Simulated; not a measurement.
An input:

Input:
```yaml
crystal:
  lattice:
    - [0.0, 2.710667505, 2.710667505]
    - [2.710667505, 0.0, 2.710667505]
    - [2.710667505, 2.710667505, 0.0]
  atoms:
    - { symbol: Si, position: [0.5, 0.5, 0.5] }
    - { symbol: Si, position: [0.75, 0.75, 0.75] }
kpoints:
  mp_grid: { grid: [9, 9, 9] }
  band_path:
    path:
      - [[0.0, 0.0, 0.0], [0.5, 0.0, 0.5], [0.625, 0.25, 0.625]]  # Γ-X-U
      - [[0.375, 0.375, 0.75], [0.0, 0.0, 0.0], [0.5, 0.5, 0.5], [0.5, 0.25, 0.75], [0.5, 0.0, 0.5]]  # K-Γ-L-W-X
      - [VBM, CBM]
    npoints: 18
basis: { xc_grid: 2 }
hamiltonian:
  xc: pbe
  dispersion: d3bj
  pseudopotentials: { paw: { folder: ./paw }, kind: paw }
scf:
  n_extra_bands: 8
  convergence: { dr2_threshold: 0.0000000001 }
  occupations: { method: fixed }
checkpoint: { write: static.run }
output:
  forces: true
  stress: true
  eigenvalues: true
  cutoff_correction: 700 eV
  dos:
    e_range: [-15.0, 12.0]
    de: 0.05
    nscf_kmesh: { grid: [13, 13, 13] }
    projected: { site_lists: { cell: [Si] } }
```

How many symmetry operations and irreducible k-points will the run report?

48 operations, 35 of 729 k-points.

With a cutoff of 420 eV, how many plane waves at Γ?

749.

It took around 6 core-seconds (rough) on shared server cores.

Space group Fd-3m (diamond). The cell was relaxed with PBE+D3(BJ) under the symmetry of its start.

Potentials: the earlier of the program's two PAW sets.

The program is a plane-wave DFT code.
